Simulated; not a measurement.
## SiW: computed property card

SiW:
```
CELL_PARAMETERS angstrom
      3.03633     0.00000     0.00000
      0.00000     3.03633     0.00000
      0.00000     0.00000     3.03633
ATOMIC_POSITIONS crystal
  W  0.00000 0.00000 0.00000
  Si 0.50000 0.50000 0.50000
```

Space group Pm-3m (No. 221), CsCl type; conventional cell a = b = c = 3.0363 Å, α = β = γ = 90.00°.

Method: r²SCAN in a plane-wave PAW code. Structure relaxed to zero pressure with the same functional. Other levels are named where they apply.

**Cell and energy**

| Item | Result |
|---|---|
| Volume per atom | 14.00 Å³ |
| Density | 12.57 g/cm³ |
| Formation energy from the elements (no fitted shifts) | 0.21 eV/atom |

**Electronic structure**

| Item | Value |
|---|---|
| Electronic character | metallic (no gap) |
| Density of states at the Fermi level | 1.3 states/eV per atom (mean over ±0.08 eV) |

**Mechanics**

| Item | Result |
|---|---|
| Bulk modulus (Birch–Murnaghan fit) | 251 GPa |
| Pressure derivative B′ | 4.3 |
| Elastic constants (relaxed ions, GPa) | C11 = 280, C12 = 232, C44 = 92.3 |
| Mechanical stability | stable (all eigenvalues of C positive) |
| Hill bulk and shear moduli | 248 and 54.0 GPa |
| Young's modulus | 151 GPa |
| Poisson's ratio | 0.40 |
| Debye temperature from the elastic constants | 290 K |

A made-up cell: these elements were put on the sites of a structure type; neither database checked (COD, Materials Project) lists it. Whether it is the stable phase at ambient conditions was not checked. The cell was relaxed with r²SCAN under the symmetry of its start; whether a distortion lowers the energy is not shown. No spin polarisation was allowed. As this level gives no gap, shear constants depend on the k-mesh and smearing (Fermi–Dirac, 0.1 eV here). The references are the lowest solids computed at this level, not always the standard phases. Spin–orbit coupling is left out wherever it is not named.

Potentials: the later of the program's two PAW sets.
